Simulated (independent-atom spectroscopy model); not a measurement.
## Y₂Co₃Si₅: calculated X-ray and electron spectroscopy data

Density 5.62 g/cm³ (from a DFT-relaxed cell); formula mass 495 g/mol; mass fractions Y 35.9 %, Co 35.7 %, Si 28.4 %.

**X-ray optical constants.** With n = 1 − δ + iβ, δ and β are computed by summing Henke factors over the formula unit; they are rough near edges. The attenuation length counts photoabsorption alone, and no critical angle is given where β exceeds 0.3 δ.

| hν (eV) | δ | β | attenuation length (μm) | critical angle (°) |
| --- | --- | --- | --- | --- |
| 183.3 | 1.197e-02 | 1.195e-02 | 0.0451 | – |
| 1150 | 7.151e-04 | 1.885e-04 | 0.455 | 2.17 |
| 1160 | 7.037e-04 | 1.831e-04 | 0.465 | 2.15 |
| 2520 | 1.606e-04 | 3.666e-05 | 1.07 | 1.03 |
| 4510.8 | 5.300e-05 | 4.480e-06 | 4.88 | 0.590 |
| 9251.7 | 1.251e-05 | 7.221e-07 | 14.8 | 0.287 |
| 12398.4 | 6.999e-06 | 2.433e-07 | 32.7 | 0.214 |
| 17479.3 | 3.466e-06 | 1.611e-07 | 35.0 | 0.151 |
| 23000 | 2.048e-06 | 5.865e-08 | 73.1 | 0.116 |

The total electron density is 1.57 per Å³.

**Electron mean free paths.** Computed with TPP-2M (inelastic) and free-atom Dirac partial waves (elastic, transport); the effective attenuation length for overlayers is L = λ(1 − 0.738 ω) with albedo ω = λ/(λ + λ_tr). The TPP-2M gap parameter is set to 0, which shortens the paths if the solid is an insulator. Both formulas are extrapolated above 2 keV.

TPP-2M valence count per formula unit: 53; free-electron plasmon energy 22.3 eV.

```tsv
energy (eV)	inelastic λ (nm)	elastic (nm)	transport (nm)	albedo	attenuation length (nm)
100	0.495	0.226	0.641	0.436	0.336
101	0.496	0.228	0.645	0.435	0.337
151	0.571	0.280	0.845	0.403	0.401
1000	1.91	0.821	5.92	0.244	1.56
2000	3.27	1.28	15.5	0.174	2.85
3000	4.53	1.68	28.2	0.138	4.07
5000	6.90	2.42	61.9	0.100	6.39
8000	10.2	3.45	131	0.072	9.68
```

**Photoelectron survey.** Simulated survey. Each area is atoms × Dirac-Hartree-Slater cross section × dipole angular factor (unpolarised light) × TPP-2M mean free path, with flat transmission and tabulated elemental binding energies, so there are no chemical shifts. The TPP-2M gap parameter is set to 0, which shortens the paths if the solid is an insulator. Listed are full shells bound by more than 14 eV, with kinetic energy above 150 eV and area above 1 % of the strongest (a doublet is listed only if both partners pass the cuts on binding and kinetic energy, and then whole if its stronger partner passes 1 %); Auger lines and the 2s levels of N, O and F are left out, and shallow levels are bands in real solids.

Conditions: photon energy 1486.7 eV, 54.7° between source and analyser.

```
binding energy (eV)  assignment  relative intensity
               23.1     Y 4p3/2                 5.6
               24.4     Y 4p1/2                 2.9
               43.8        Y 4s                 3.1
               58.9    Co 3p3/2                17.5
               59.9    Co 3p1/2                 9.0
               99.2    Si 2p3/2                12.1
               99.8    Si 2p1/2                 6.2
              101.0       Co 3s                11.1
              149.7       Si 2s                21.0
              155.8     Y 3d5/2                30.6
              157.7     Y 3d3/2                21.1
              298.8     Y 3p3/2                38.1
              310.6     Y 3p1/2                19.4
              392.0        Y 3s                15.1
              778.1    Co 2p3/2               100.0
              793.2    Co 2p1/2                51.0
              925.1       Co 2s                34.0
```

**Photon attenuation.** Calculated by the mixture rule from the Elam, Ravel and Sieber tables (narrow beam).

```csv
hν (keV),μ/ρ (cm²/g),half-value layer (mm),photo (%),coherent (%),incoherent (%)
14.4,37.20,0.0332,97.3,2.4,0.3
15,33.26,0.0371,97.1,2.6,0.3
17.48,51.06,0.0242,98.4,1.4,0.2
18.5,44.04,0.0280,98.3,1.5,0.3
30,11.98,0.103,96.2,2.7,1.1
34.5,8.165,0.151,95.2,3.2,1.6
40,5.443,0.227,93.8,3.8,2.4
140.5,0.2692,4.58,46.4,8.6,44.9
511,0.08447,14.6,3.7,2.3,94.0
661.7,0.07394,16.7,2.3,1.6,96.2
```
